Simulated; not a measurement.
Input:

Input:
```yaml
crystal:
  lattice:
    - [4.5647029241, 0.0, 0.0]
    - [0.0, 5.1663422837, 0.0]
    - [0.0, 0.0, 8.0165814495]
  atoms:
    - { symbol: Sn, position: [0.2920683218, 0.0123599212, 0.6213473886] }
    - { symbol: Sn, position: [0.2079316782, 0.9876400788, 0.1213473886] }
    - { symbol: Sn, position: [0.7920683218, 0.4876400788, 0.3786526114] }
    - { symbol: Sn, position: [0.7079316782, 0.5123599212, 0.8786526114] }
    - { symbol: F, position: [0.0762405061, 0.7906315422, 0.8070970824] }
    - { symbol: F, position: [0.4237594939, 0.2093684578, 0.3070970824] }
    - { symbol: F, position: [0.5762405061, 0.7093684578, 0.1929029176] }
    - { symbol: F, position: [0.9237594939, 0.2906315422, 0.6929029176] }
    - { symbol: F, position: [0.5436941178, 0.1078836338, 0.9594362152] }
    - { symbol: F, position: [0.9563058822, 0.8921163662, 0.4594362152] }
    - { symbol: F, position: [0.0436941178, 0.3921163662, 0.0405637848] }
    - { symbol: F, position: [0.4563058822, 0.6078836338, 0.5405637848] }
kpoints:
  mp_grid: { grid: [6, 6, 4] }
  band_path:
    path:
      - [[0.0, 0.0, 0.0], [0.5, 0.0, 0.0], [0.5, 0.5, 0.0], [0.0, 0.5, 0.0], [0.0, 0.0, 0.0], [0.0, 0.0, 0.5], [0.5, 0.0, 0.5], [0.5, 0.5, 0.5], [0.0, 0.5, 0.5], [0.0, 0.0, 0.5]]  # Γ-X-S-Y-Γ-Z-U-R-T-Z
      - [[0.5, 0.0, 0.0], [0.5, 0.0, 0.5]]  # X-U
      - [[0.0, 0.5, 0.0], [0.0, 0.5, 0.5]]  # Y-T
      - [[0.5, 0.5, 0.0], [0.5, 0.5, 0.5]]  # S-R
      - [VBM, CBM]
    npoints: 9
basis: { xc_grid: 2 }
hamiltonian:
  xc: lda
  pseudopotentials: { kind: paw }
scf:
  n_extra_bands: 24
  convergence: { dr2_threshold: 0.0000000001 }
  occupations: { method: fixed }
checkpoint: { write: static.run }
output:
  forces: true
  stress: true
  eigenvalues: true
  cutoff_correction: 700 eV
  dos:
    e_range: [-15.0, 12.0]
    de: 0.05
    nscf_kmesh: { grid: [9, 8, 6] }
    projected: { site_lists: { cell: [F, Sn] } }
```

Output (shortened):

```
Pseudopotential: Sn, paw, valence charge 14
Pseudopotential: F, paw, valence charge 7
Functional definition: SPW92
Crystal: 12 atoms, lattice volume = 189.054 Å³
Basis set: ecut = 420 eV, 3693 PW (Γ), exchange–correlation on 64×72×108 points (8 copies of the dense FFT grid, shifted against one another)
Bands: 80, of which v1, the nominal top of the filled ones, is band 56 counted from 1 (55 counted from 0)
Symmetry: 4 space group operations
Space group: P212121 (ITA 19), of the structure as read, at distance tolerance 5.7e-5 Å
k-points: 48 of 144 (time reversal used)
SCF iter   1: F=—  HF=-29872.749348 eV  |F-HF|=—  |Δ(HF+E_count)|=         —  Δρ=2.00e-2  dr2=5.57e-1  ethr=1.77e-3  ⟨swp⟩=5.0  Hψ=13077  notcnv=0  defer=1021
preconditioner: auto → Resta (q_TF=auto, 2.500 Å⁻¹)
SCF iter   2: F=—  HF=-29872.604212 eV  |F-HF|=—  |Δ(HF+E_count)|=   1.45e-1  Δρ=6.71e-3  dr2=3.21e-2  ethr=4.97e-4  ⟨swp⟩=2.0  Hψ=5871  notcnv=0  defer=1046
SCF iter   3: F=—  HF=-29872.595010 eV  |F-HF|=—  |Δ(HF+E_count)|=   9.20e-3  Δρ=1.94e-3  dr2=3.61e-3  ethr=2.86e-5  ⟨swp⟩=2.1  Hψ=4587  notcnv=0  defer=1054
SCF iter   4: F=—  HF=-29872.593711 eV  |F-HF|=—  |Δ(HF+E_count)|=   1.30e-3  Δρ=3.72e-4  dr2=2.06e-4  ethr=3.23e-6  ⟨swp⟩=3.0  Hψ=5379  notcnv=0  defer=1054
SCF iter   5: F=—  HF=-29872.593666 eV  |F-HF|=—  |Δ(HF+E_count)|=   4.44e-5  Δρ=5.65e-5  dr2=4.36e-6  ethr=1.84e-7  ⟨swp⟩=3.0  Hψ=5887  notcnv=0  defer=913
SCF iter   6: F=—  HF=-29872.593667 eV  |F-HF|=—  |Δ(HF+E_count)|=   1.03e-6  Δρ=2.10e-5  dr2=6.15e-7  ethr=3.90e-9  ⟨swp⟩=2.5  Hψ=4944  notcnv=0  defer=903
SCF iter   7: F=—  HF=-29872.593667 eV  |F-HF|=—  |Δ(HF+E_count)|=   7.14e-8  Δρ=1.12e-5  dr2=1.60e-7  ethr=5.49e-10  ⟨swp⟩=2.0  Hψ=5625  notcnv=0  defer=903
SCF iter   8: F=—  HF=-29872.593667 eV  |F-HF|=—  |Δ(HF+E_count)|=   2.60e-8  Δρ=2.31e-6  dr2=9.64e-9  ethr=1.43e-10  ⟨swp⟩=2.5  Hψ=4675  notcnv=0  defer=903
SCF iter  10: F=-29872.593667 eV  HF=-29872.593667 eV  |F-HF|=0.00e0  |Δ(HF+E_count)|=  3.64e-11  Δρ=1.25e-7  dr2=2.85e-11  ethr=1.00e-12  ⟨swp⟩=16.1  Hψ=25281  notcnv=0
SCF 1 converged in 10 iterations: F = -29872.593667 eV  dr2 = 2.85e-11
NSCF: frozen V_eff on 64 k-points
NSCF: frozen V_eff on 64 k-points
NSCF: frozen V_eff on 64 k-points
NSCF: frozen V_eff on 64 k-points
NSCF: frozen V_eff on 2 k-points
NSCF: frozen V_eff on 21 k-points
NSCF: frozen V_eff on 25 k-points
NSCF: frozen V_eff on 25 k-points
NSCF: frozen V_eff on 18 k-points
NSCF: frozen V_eff on 122 k-points
NSCF: frozen V_eff on 100 k-points
SCF converged after 10 iterations
Free energy (F): -29872.593667 eV
Harris-Foulkes:  -29872.593667 eV  (|F-HF|=0.00e0)
Internal energy: -29872.593667 eV  (E = F + TS)
E sigma→0 (E₀):  -29872.593667 eV
Estimated correction to a cutoff of 700 eV: -0.077908 eV
Fermi energy:    5.822097 eV
--- Per-component energies (eV) ---
  E_band       = -726.305228
  E_kinetic    = 2386.216156
  E_local      = -8298.594217  (includes V_loc(G=0)·N_el)
  E_nonlocal   = 492.172666
  E_hartree    = 3914.990985
  E_xc         = -2141.641041
  E_vxc        = -1202.858256  (∫ρ·V_xc dr)
  E_paw        = -17465.432399  (= ΣΔE_a)
  E_vpaw       = -1933.239981  (= ΣTr[D̂ρ^β])
  E_aug_tail   = 0.016132  (compensation charges beyond the density's cutoff)
  E_ewald      = -8762.927557
  E_core_change = 2.605607  (= ΣΔE_core)
  E_smearing   =  0.000000  (= −TS)
  E_closure    = 0.000000  (closes the sum)
  Σ components = -29872.593667   (vs F -29872.593667, Δ=0.00e0)
  [band-id]    e_kinetic+e_local+e_nonlocal+2·e_hartree+e_vxc+e_vpaw+e_augmentation_tail = -726.305529   (vs E_band -726.305228, Δ=-3.01e-4)
--- Forces (eV/Å), atoms counted from 1 ---
  atom   1  Sn     0.00062150    -0.00014331     0.00025595
  atom   2  Sn    -0.00062150     0.00014331     0.00025595
  atom   3  Sn     0.00062150     0.00014331    -0.00025595
  atom   4  Sn    -0.00062150    -0.00014331    -0.00025595
  atom   5  F     -0.00052480     0.00003793     0.00006351
  atom   6  F      0.00052480    -0.00003793     0.00006351
  atom   7  F     -0.00052480    -0.00003793    -0.00006351
  atom   8  F      0.00052480     0.00003793    -0.00006351
  atom   9  F      0.00038700    -0.00012528    -0.00018498
  atom  10  F     -0.00038700     0.00012528    -0.00018498
  atom  11  F      0.00038700     0.00012528     0.00018498
  atom  12  F     -0.00038700    -0.00012528     0.00018498
  max |Σ_I F_I| component: 1.73e-18 eV/Å
--- Stress (GPa, compression-positive) ---
       -0.005616       0.000000       0.000000
        0.000000       0.007757       0.000000
        0.000000       0.000000       0.000928
  P = ⅓ Tr σ = 0.0010 GPa (0.010 kbar)
--- Band table (eV; the first three rows and the last of 48) ---
  k-point 0: bands = ["-16.8953", "-16.7356", "-16.6623", "-16.5857", "-16.5475", "-16.5466", "-16.4832", "-16.4444", "-14.1503", "-14.1309", "-14.1043", "-14.1032", "-14.0963", "-14.0901", "-14.0786", "-14.0629", "-14.0517", "-14.0380", "-14.0280", …
  k-point 1: bands = ["-16.8770", "-16.7700", "-16.6432", "-16.5988", "-16.5378", "-16.5261", "-16.4929", "-16.4571", "-14.1489", "-14.1392", "-14.1020", "-14.0976", "-14.0887", "-14.0877", "-14.0779", "-14.0601", "-14.0495", "-14.0391", "-14.0328", …
  k-point 2: bands = ["-16.8288", "-16.8288", "-16.6188", "-16.6188", "-16.5156", "-16.5156", "-16.4891", "-16.4891", "-14.1455", "-14.1455", "-14.0996", "-14.0996", "-14.0856", "-14.0856", "-14.0626", "-14.0626", "-14.0436", "-14.0436", "-14.0347", …
  k-point 47: bands = ["-16.6723", "-16.6723", "-16.6723", "-16.6723", "-16.5482", "-16.5482", "-16.5482", "-16.5482", "-14.0944", "-14.0944", "-14.0944", "-14.0944", "-14.0670", "-14.0670", "-14.0670", "-14.0670", "-14.0322", "-14.0322", "-14.0322", …
```

Cost: roughly 13 core-minutes on shared cores.

Space group P2_12_12_1. The workflow started from a Materials Project entry (that database holds measured and hypothetical structures alike); the Crystallography Open Database files this formula in space group No. 19, but the cells were not matched. Its standing as an ambient phase is unchecked. The LDA relaxation kept the symmetry of its start; its stability against distortions is not shown here. Scalar-relativistic: spin–orbit coupling is off unless named, which matters more the heavier the elements.

Potentials: the later of the program's two PAW sets.

The program is a plane-wave DFT code.
